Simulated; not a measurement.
FSi:
```
CELL_PARAMETERS angstrom
      3.96688     0.00000     0.00000
     -1.98344     3.43542     0.00000
      0.00000     0.00000    34.00000
ATOMIC_POSITIONS crystal
  Si 0.33333 0.66667 0.48970
  Si 0.66667 0.33333 0.51030
  F  0.33333 0.66667 0.44183
  F  0.66667 0.33333 0.55817
```
Free-standing layer in the xy plane with vacuum along z and no interaction between images.

In-plane strain on the PBE-relaxed layer, atoms relaxed; PBE in a plane-wave PAW code. Band edges on the k-mesh, from the upper vacuum level. Strained cells keep their symmetry and size, so buckling under compression is not allowed; words on stability below refer to the unstrained layer.

| strain x / y (%) | ΔE (meV/atom) | tension xx (N/m) | tension yy (N/m) | thickness (Å) | VBM (eV) | CBM (eV) |
|---|---|---|---|---|---|---|
| -4 / -4 | 23.1 | -2.93 | -2.93 | 4.01 | -6.30 | -5.91 |
| -2 / -2 | (withheld) | (withheld) | (withheld) | (withheld) | (withheld) | (withheld) |
| -1 / 0 | 0.6 | -0.52 | -0.12 | 3.96 | -6.39 | -5.77 |
| 0 / 0 | 0.0 | 0.00 | 0.00 | 3.96 | -6.44 | -5.76 |
| 1 / 0 | 0.5 | 0.50 | 0.11 | 3.95 | -6.42 | -5.75 |
| 2 / 2 | (withheld) | (withheld) | (withheld) | (withheld) | (withheld) | (withheld) |
| 4 / 4 | 19.3 | 2.07 | 2.07 | 3.91 | -6.46 | -5.75 |

### Question
Fill in the missing entries.

### Answer

- 2 / 2, ΔE (meV/atom): 5.1
- 2 / 2, tension xx (N/m): 1.14
- 2 / 2, tension yy (N/m): 1.14
- 2 / 2, thickness (Å): 3.93
- 2 / 2, VBM (eV): -6.46
- 2 / 2, CBM (eV): -5.73
- -2 / -2, ΔE (meV/atom): 5.6
- -2 / -2, tension xx (N/m): -1.36
- -2 / -2, tension yy (N/m): -1.36
- -2 / -2, thickness (Å): 3.98
- -2 / -2, VBM (eV): -6.39
- -2 / -2, CBM (eV): -5.82

Space group P-3m1 (capped honeycomb (chair)-type). The layer was typed in or built on a layer type; whether it exists free-standing was not checked. Symmetry was held in the PBE relaxation; its stability against distortions is not shown here.

Potentials: the later of the program's two PAW sets.

Edges and masses are those of Kohn–Sham bands, whose gap is no quasiparticle gap.
